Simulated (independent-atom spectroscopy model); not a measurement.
Simulated: angle-resolved photoelectron peak ratio of a uniform film on a substrate, with effective attenuation lengths from TPP-2M inelastic mean free paths (nominal band gaps) corrected for elastic scattering by the single-scattering albedo, Dirac-Hartree-Slater cross sections, magic-angle geometry in the dipole approximation. Angles are from the surface normal. Film CeO₂ (6.46 g/cm³) on SrTiO₃ (5.12 g/cm³), photon energy 9251.7 eV, peaks Ce 2p3/2 (film) and Ti 1s (substrate).

Attenuation lengths: 4.39 nm for the film peak in the film, 5.20 nm for the substrate peak in the film and 5.83 nm in the substrate.

Problem. The model is R = R∞·[1 − exp(−d/(L_f cos θ))]/exp(−d/(L_s cos θ)), with L_f and L_s the lengths of the film and substrate peaks in the film, and R∞ = 2.318 the ratio of the two bulk signals. How thick is the film?

```
emission angle (°)  film/substrate ratio
                 0                  5.18
                10                  5.31
                20                  5.73
                30                  6.57
                40                  8.16
                45                  9.48
                50                  11.4
                55                  14.6
```

Solution. d = 5.8 nm. At normal emission 1 − exp(−d/L_f) = 0.733 and exp(−d/L_s) = 0.328, which gives R ≈ 5.18.
